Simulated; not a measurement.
Level of theory: DFT PBE, scalar-relativistic, plane waves, PAW. The final run on the 5-atom cell used 420 eV, a Γ-centred 6×6×10 mesh, 0.01 eV smearing and collinear spin.

The zero of energy is the elements' standard structures at the same level (O₂ as a molecule); no fitted shifts are applied.

Task: Find a candidate hexagonal narrow-gap semiconductor made of Mg and O, with a gap near 0.2 eV, a formation energy near −0.53 eV/atom, a density near 1.3 g/cm³ and a net moment near 0.4 μB per atom, in a cell of 5 atoms.

Result: Mg2O3, space group P6/mmm (No. 191). Around Mg lie 2 O at 1.80 Å, 5 Mg at 3.61–3.63 Å and 12 O at 4.05 Å; O on a site of symmetry -6m2 has 2 Mg at 1.80 Å and 8 O at 3.61–3.63 Å; O on a site of symmetry 6/mmm is surrounded by 8 O at 3.61–3.63 Å and 12 Mg at 4.05 Å (long contacts).

```cif
data_structure
_symmetry_space_group_name_H-M 'P6/mmm'
_symmetry_Int_Tables_number 191
_cell_length_a 6.2884
_cell_length_b 6.2884
_cell_length_c 3.6098
_cell_angle_alpha 90.000
_cell_angle_beta 90.000
_cell_angle_gamma 120.000
_cell_volume 123.62
loop_
_atom_site_label
_atom_site_type_symbol
_atom_site_symmetry_multiplicity
_atom_site_Wyckoff_symbol
_atom_site_fract_x
_atom_site_fract_y
_atom_site_fract_z
_atom_site_occupancy
Mg1 Mg 2 d 0.33333 0.66667 0.50000 1
O1 O 2 c 0.33333 0.66667 0.00000 1
O2 O 1 a 0.00000 0.00000 0.00000 1
```

* Volume per atom: 24.7 Å³
* Density: 1.3 g/cm³
* Formation energy: −0.525 eV/atom
* Gap on the 6×6×10 mesh of the 5-atom cell: 0.21 eV
* Net moment per atom: 0.40 μB
* Moment by site: O 0.1 (×2), 1.7 μB

It was reached by relaxing an invented guess, and it needn't be the stable form of this composition. The answer needn't be unique; the calculation gave this one.

No dispersion correction is applied, so the spacing and binding between layers, chains or molecules are poorly described. Kohn–Sham gaps at this level usually fall short of measured ones. The magnetic state reached may not be the lowest. Small gaps are read on the mesh alone, and bands can cross between its points. A structure relaxed within its symmetry needn't be a true minimum. Site moments count only spheres around the atoms; the net moment includes the space between them.

Cost: 7 of the runs behind this (inputs of 5 atoms; 1 unconverged or failed) lasted 2.9 s to 18 min of wall time each (median 69 s), on one thread of Arm Neoverse N1. Among them: PBE single point (2 runs), 2.9 to 34 s each; PBE cell relaxation (4 runs), 15 s to 18 min each. Launch command: `dft run input.yaml --threads 1 --pin off --max-ram 2048MiB --backend cpu --events-out ev --progress --plain --runs-dir out`. The times give a sense of scale, and aren't a controlled comparison. The hosts were shared, and the program was a development build.
